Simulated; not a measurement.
SbTeI:
```cif
data_I4Sb4Te4
_chemical_formula_sum 'Sb4 Te4 I4'
_space_group_name_H-M_alt 'C2/m'
_space_group_IT_number 12
_space_group_name_Hall '-C 2y'
_cell_length_a 13.98234
_cell_length_b 4.26374
_cell_length_c 9.43372
_cell_angle_alpha 90.000
_cell_angle_beta 129.292
_cell_angle_gamma 90.000
loop_
_atom_site_label
_atom_site_type_symbol
_atom_site_symmetry_multiplicity
_atom_site_Wyckoff_symbol
_atom_site_fract_x
_atom_site_fract_y
_atom_site_fract_z
_atom_site_occupancy
Sb1 Sb 4 i 0.13168 0.00000 0.75674 1
Te1 Te 4 i 0.17768 0.00000 0.09578 1
I1 I 4 i 0.07952 0.50000 0.36375 1
```
(The calculation used a cell of 6 atoms; values per cell refer to that cell.)

Relaxed with r²SCAN+D4.

### Question
Tabulate the valence density and the electron localisation function along the shortest Sb–I contact (3.21 Å), r²SCAN+D4 in a plane-wave PAW code.

### Answer


```csv
distance from Sb (Å),density (e/Å³),ELF
0.32,12.52,0.00
0.48,6.08,0.05
0.64,2.52,0.20
0.80,1.10,0.34
0.96,0.59,0.38
1.12,0.36,0.38
1.28,0.26,0.38
1.44,0.21,0.36
1.61,0.22,0.42
1.77,0.26,0.58
1.93,0.36,0.69
2.09,0.52,0.69
2.25,0.77,0.63
2.41,1.13,0.58
2.57,2.89,0.47
2.73,7.66,0.29
2.89,13.53,0.16
```

The density is the valence pseudo-density with augmentation charge, so density and ELF within about 1 Å of a nucleus are not all-electron values.

The first step of the workflow began from a Materials Project structure, measured or hypothetical; the Crystallography Open Database files this formula in space group No. 12, but the cells were not matched. Whether it is the stable phase at ambient conditions was not checked. The cell was relaxed with r²SCAN+D4 under the symmetry of its start; its stability against distortions is not shown here. Spin–orbit coupling is left out wherever it is not named.

Potentials: the later of the program's two PAW sets.
